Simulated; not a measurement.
ZrCl4:
```
CELL_PARAMETERS angstrom
      6.36513     0.00000     0.00000
      0.00000     7.47734     0.00000
     -2.03304     0.00000     5.93931
ATOMIC_POSITIONS crystal
  Zr 0.00000 0.83034 0.75000
  Zr 0.00000 0.16966 0.25000
  Cl 0.74434 0.36641 0.01899
  Cl 0.25566 0.63359 0.98101
  Cl 0.25566 0.36641 0.48101
  Cl 0.74434 0.63359 0.51899
  Cl 0.22691 0.89381 0.49942
  Cl 0.77309 0.10619 0.50058
  Cl 0.77309 0.89381 0.00058
  Cl 0.22691 0.10619 0.99942
```

Relaxed with r²SCAN+D4.

### Question
Give the optical modes at the zone centre with their infrared activity from DFPT, r²SCAN+D4 (plane waves, PAW).

### Answer
Transverse frequencies, without the LO–TO term; a row sums one degenerate level.

```
ω (cm⁻¹)  degeneracy  IR ((D/Å)²/amu)     activity  symmetry
--------  ----------  ---------------  -----------  --------
42                 1             0.00  IR-inactive        Bg
51                 1             0.24           IR        Bu
76                 1             0.00  IR-inactive        Bg
76                 1             0.00  IR-inactive        Ag
83                 1             0.00  IR-inactive        Au
88                 1             0.00  IR-inactive        Bg
93                 1             1.09           IR        Bu
93                 1             0.00  IR-inactive        Ag
102                1             0.00  IR-inactive        Bg
118                1             3.61           IR        Bu
125                1             0.47           IR        Au
127                1             0.00  IR-inactive        Ag
137                1             0.00  IR-inactive        Ag
145                1             0.00  IR-inactive        Bg
151                1             0.12           IR        Au
177                1             3.52           IR        Bu
196                1             0.00  IR-inactive        Bg
210                1             0.00  IR-inactive        Ag
211                1             2.09           IR        Au
282                1             0.00  IR-inactive        Ag
283                1            13.81           IR        Bu
286                1             5.22           IR        Au
303                1             0.00  IR-inactive        Bg
384                1             7.87           IR        Au
393                1             0.00  IR-inactive        Bg
397                1            11.65           IR        Bu
406                1             0.00  IR-inactive        Ag
```

### Question
How high does the top mode go among those that the LO–TO term moves?

### Answer
418 cm⁻¹ for q along x, 414 cm⁻¹ for q along y, 421 cm⁻¹ for q along z.

Space group P2/c. The workflow started from a Materials Project entry (that database holds measured and hypothetical structures alike); the Crystallography Open Database files this formula in space group No. 13, but the cells were not matched. Its standing as an ambient phase is unchecked. The r²SCAN+D4 relaxation kept the symmetry of its start; whether a distortion lowers the energy is not shown. The run is not spin-polarised.

Potentials: the earlier of the program's two PAW sets. The files were generated under PBE; for other functionals the program regenerates the frozen cores, and for LDA and PBEsol the local potential too.
